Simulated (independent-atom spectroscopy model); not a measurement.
**X-ray reflectivity of ZnSe / CdTe / Ga₂O₃ / GaN**

Model calculation of the specular X-ray reflectivity by Parratt recursion with Névot-Croce roughness and Henke factors; no beam divergence or background; θ is the grazing angle of incidence, not 2θ. Photon energy 8047.8 eV; layers from the top.

```csv
layer,density (g/cm³),thickness (nm),roughness of its top (nm)
ZnSe,4.69,9.13,0.88
CdTe,5.04,3.2,0.36
Ga₂O₃,5.72,6.29,0.53
GaN,6.15,substrate,0.58
```

```tsv
θ (°)	log₁₀ R
0.1	-0.01
0.15	-0.02
0.2	-0.03
0.25	-0.05
0.3	-0.13
0.35	-1.67
0.4	-1.39
0.45	-1.75
0.5	-2.12
0.55	-2.43
0.6	-2.71
0.65	-2.81
0.7	-2.77
0.75	-2.84
0.8	-3.11
0.85	-3.67
0.9	-4.43
0.95	-3.97
1	-3.74
1.05	-3.75
1.1	-3.90
1.15	-4.15
1.2	-4.51
1.25	-5.16
1.3	-6.20
1.35	-5.12
1.4	-4.81
1.45	-4.81
1.5	-5.03
1.55	-5.51
1.6	-6.38
1.65	-6.44
1.7	-6.14
1.75	-6.21
1.8	-6.48
1.85	-6.86
1.9	-7.41
1.95	-7.77
2	-6.99
2.05	-6.59
```

The reflectivity stays below one half from 0.35° on. Away from its ends the grid shows 6 minima deeper than 0.02 in log₁₀ R, and log₁₀ R is -6.6 at 2.05°.
